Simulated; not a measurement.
Zn$_{3}$N$_{2}$ (anti-bixbyite, Ia-3) at seven volumes, r²SCAN in a plane-wave PAW code, shape and atoms relaxed at each. One row is withheld.

| V (Å³/atom) | P (GPa) |
|---|---|
| 10.433 | 17.67 |
| 10.777 | 10.79 |
| 11.121 | 4.97 |
| 11.465 | 0.00 |
| 11.809 | -4.23 |
| 12.153 | ? |
| 12.497 | -10.68 |

Task: Fit the shown pressures and predict the withheld one.

Result: Third-order Birch–Murnaghan: P = (3/2)B₀(x^(7/2) − x^(5/2))[1 + (3/4)(B′ − 4)(x − 1)] with x = (V₀/V)^(2/3). Least squares on the six rows gives V₀ = 11.465 Å³/atom, B₀ = 151.1 GPa, B′ = 4.56. At V = 12.153, x = 0.9619 and P = -7.71 GPa. The run itself gave -7.71 GPa.

The cell was relaxed with r²SCAN under the symmetry of its start.

Potentials: the later of the program's two PAW sets.
